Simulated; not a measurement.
BeS:
```
BeS
1.0
    3.43704     0.00000     0.00000
   -1.71852     2.97656     0.00000
    0.00000     0.00000     7.80495
Be S
3 3
Direct
  0.50000   0.00000   0.00000
  0.00000   0.50000   0.33333
  0.50000   0.50000   0.66667
  0.50000   0.00000   0.50000
  0.00000   0.50000   0.83333
  0.50000   0.50000   0.16667
```

Relaxed with r²SCAN+D4.

Q: Give charges and volumes of the independent atoms from Bader basins, with the unnamed program at the r²SCAN+D4 level (PAW).

A: 

```tsv
atom	Bader charge (e)	Bader volume (Å³)
Be1	+1.68	2.1
S4	-1.68	24.5
```

Space group P6_422. The start of the workflow was typed in or built on a structure type; neither database checked (COD, Materials Project) lists it. COD files the formula under space group No. 216, so this cell is another polymorph or a model. Its standing as an ambient phase is unchecked. The cell was relaxed with r²SCAN+D4 under the symmetry of its start; whether a distortion lowers the energy is not shown.

Potentials: the later of the program's two PAW sets.
